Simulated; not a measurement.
NiRuN2 in space group R-3m (No. 166; Ru on 3b, Ni on 3a, N on 6c), PBE (plane waves, PAW), all energies at zero smearing, with the estimated change up to a 700 eV cutoff added, with one set of potentials and settings (totals compare only within such a set). Cell of 4 atoms (1 Ru, 1 Ni, 2 N): -12484.436 eV.

| element | reference phase | E (eV/atom) |
|---|---|---|
| Ru | P6_3/mmc, 2 atoms in the cell | -5878.7331 |
| Ni | Fm-3m, 1 atoms in the cell, spin-polarised | -5839.7295 |
| N | Pa-3, 8 atoms in the cell | -384.0342 |

Formation energy per atom, worked out: (-12484.436 − 1×(-5878.7331) − 1×(-5839.7295) − 2×(-384.0342))/4 = 0.524 eV/atom (51 kJ per mol of atoms), at 0 K, without zero-point energy or fitted corrections.

The start of the workflow was typed in or built on a structure type; neither database checked (COD, Materials Project) lists it. Whether it is the stable phase at ambient conditions was not checked. Symmetry was held in the PBE relaxation; its stability against distortions is not shown here. The workflow began spin-polarised and lost its moments. Its formation energy is positive at this level, so the cell may be metastable or incomplete. The references are the lowest solids computed at this level, not always the standard phases (solids in place of the gases).

Potentials: the earlier of the program's two PAW sets.
